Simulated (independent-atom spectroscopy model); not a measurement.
k-ratios are calculated against notional pure-element standards by Monte Carlo with 8000 tracks; absorption is included, secondary fluorescence is not, and H to Be give no line.

Problem. At 20 keV and take-off angle 40° a compound of density 8.22 g/cm³ gives the k-ratios Sm Lα 0.265, Sn Lα 0.678. It holds only these elements. What is its simplest formula?

Solution. The composition follows by iterating the matrix correction: SmSn₃, with mass fractions Sm 29.7 %, Sn 70.3 %. The matrix corrections, mass fraction over k-ratio, are Sm 1.12, Sn 1.04; the escaping fractions of the generated X-rays are Sm 0.83, Sn 0.80.

Run: 0.89 s of CPU time on 1 thread of Intel(R) Xeon(R) Processor @ 2.60GHz (shared host), peak memory 0.87 GiB. The time includes the standards where they had not yet been cached.
